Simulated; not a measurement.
Sc₂Al (MoSi2 or CaC2 type, space group No. 139), PBEsol (plane waves, PAW), all energies at zero smearing, with the estimated change up to a 700 eV cutoff added, with one set of potentials and settings (totals compare only within such a set). Cell of 3 atoms (1 Al, 2 Sc): -4748.237 eV.

```json
[
 {"element": "Al", "reference phase": "Fm-3m, 1 atoms in the cell", "E (eV/atom)": "-524.5512"},
 {"element": "Sc", "reference phase": "P6_3/mmc, 2 atoms in the cell", "E (eV/atom)": "-2111.3717"}
]
```

Formation energy per atom, worked out: (-4748.237 − 1×(-524.5512) − 2×(-2111.3717))/3 = -0.314 eV/atom (-30 kJ per mol of atoms), at 0 K, without zero-point energy or fitted corrections.

Space group I4/mmm (MoSi2 or CaC2 type). A made-up cell: these elements were put on the sites of a structure type; neither database checked (COD, Materials Project) lists it. Its standing as an ambient phase is unchecked. Symmetry was held in the PBEsol relaxation; whether a distortion lowers the energy is not shown. The run is not spin-polarised. The references are the lowest solids computed at this level, not always the standard phases.

Potentials: the earlier of the program's two PAW sets. The files were generated under PBE; for other functionals the program regenerates the frozen cores, and for LDA and PBEsol the local potential too.
